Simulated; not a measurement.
Input for the program (plane-wave DFT, PAW):

```yaml
crystal:
  lattice:
    - [4.6217857661, 0.0100131266, 0.13233207]
    - [0.0100131266, 4.7028171037, 0.0929412238]
    - [0.13233207, 0.0929412238, 4.528888653]
  atoms:
    - { symbol: Li, position: [0.0031012891, 0.0040285019, 0.0018612268] }
    - { symbol: Mg, position: [0.5015529116, 0.4968601715, -0.0027884397] }
    - { symbol: Mg, position: [0.4940694648, -0.0022896944, 0.493711275] }
    - { symbol: Mg, position: [0.0012740676, 0.5014010209, 0.5072182049] }
basis:
  ecutwfc: 420
kpoints:
  mp_grid: { grid: [8, 8, 8] }
hamiltonian:
  xc: pbe
scf:
  occupations: { method: gaussian, width: 0.1 }
output:
  forces: true
  stress: true
  eigenvalues: true
  populations: true
```

It can be run as
```bash
dft run input.yaml --threads 1 --pin off --backend cpu --events-out ev --progress --plain --runs-dir out  # memory cap (--max-ram) not shown
```

All numbers below come from DFT PBE, scalar-relativistic, plane waves, PAW.

From the run's log, abridged (final results; tables in files aren't shown):

```
SCF 1 converged in 6 iterations: F = -5976.047853 eV  dr2 = 1.31e-8
SCF converged after 6 iterations
Free energy (F): -5976.047853 eV
Harris-Foulkes:  -5976.047853 eV  (|F-HF|=2.05e-8)
Internal energy: -5976.037385 eV  (E = F + TS)
E sigma→0 (E₀):  -5976.042619 eV
Entropy (-TS):   -0.010468 eV (-2.617 meV/atom)
Fermi energy:    3.901666 eV
--- Per-component energies (eV) ---
  E_band       = -1209.707983
  E_kinetic    = 243.282054
  E_local      = -5323.020040  (includes V_loc(G=0)·N_el)
  E_nonlocal   = 254.095705
  E_hartree    = 1918.093058
  E_xc         = -93.874499
  E_vxc        = -121.013767  (∫ρ·V_xc dr)
  E_paw        = -899.375700  (= ΣΔE_a)
  E_vpaw       = -99.246740  (= ΣTr[D̂ρ^β])
  E_aug_tail   = 0.000006  (compensation charges beyond the density's cutoff)
  E_ewald      = -2075.237967
  E_smearing   = -0.010468  (= −TS)
--- Forces (eV/Å), atoms counted from 1 ---
  atom   1  Li    -0.02276924    -0.03171379    -0.00398768
  atom   2  Mg    -0.02507922     0.02846580     0.03932825
  atom   3  Mg     0.05491754     0.01236636     0.04593569
  atom   4  Mg    -0.00707182    -0.00911956    -0.08127677
--- Stress (GPa, compression-positive) ---
       -2.415391       0.094446      -1.113316
        0.094446      -2.690362      -0.741498
       -1.113316      -0.741498      -2.341750
  P = ⅓ Tr σ = -2.4825 GPa (-24.825 kbar)
--- Band table (eV; the first three rows and the last of 260) ---
  k-point 0: bands = ["-72.2350", "-72.2334", "-72.2215", "-42.6734", "-38.9953", "-38.9949", "-38.9932", "-38.9897", "-38.9848", "-38.9825", "-38.9765", "-38.9714", "-38.9685", "-2.0551", "3.8959", "4.0984", "4.3543", "4.9656", "5.3176", "5.9798", "10.1937"]
  k-point 1: bands = ["-72.2350", "-72.2334", "-72.2215", "-42.6734", "-38.9949", "-38.9947", "-38.9930", "-38.9897", "-38.9847", "-38.9823", "-38.9768", "-38.9718", "-38.9691", "-1.9462", "3.2666", "4.0002", "4.2007", "5.0939", "5.6453", "6.9853", "8.9574"]
  k-point 2: bands = ["-72.2349", "-72.2334", "-72.2215", "-42.6734", "-38.9944", "-38.9936", "-38.9923", "-38.9896", "-38.9843", "-38.9818", "-38.9774", "-38.9729", "-38.9708", "-1.6231", "1.9365", "4.3088", "4.4983", "5.4364", "5.8614", "7.6287", "7.7457"]
  k-point 259: bands = ["-72.2346", "-72.2336", "-72.2216", "-42.6733", "-38.9978", "-38.9948", "-38.9943", "-38.9926", "-38.9825", "-38.9806", "-38.9758", "-38.9714", "-38.9681", "2.3200", "2.5469", "2.7217", "2.8570", "2.9396", "3.0565", "3.2295", "5.1350"]
--- Löwdin populations: 4 sites ---
  site symbol q [e]
     0     Li      3.1420
     1     Mg      9.4357
     2     Mg      9.4267
     3     Mg      9.4291
  spilling = 0.047471 (of n_electrons = 33.000000)
```

The calculation finished and met its thresholds.

Time and hardware: the PBE single point behind this (4 atoms in its input) took 29 s of wall time on one thread (processor not recorded). The program was a development build.
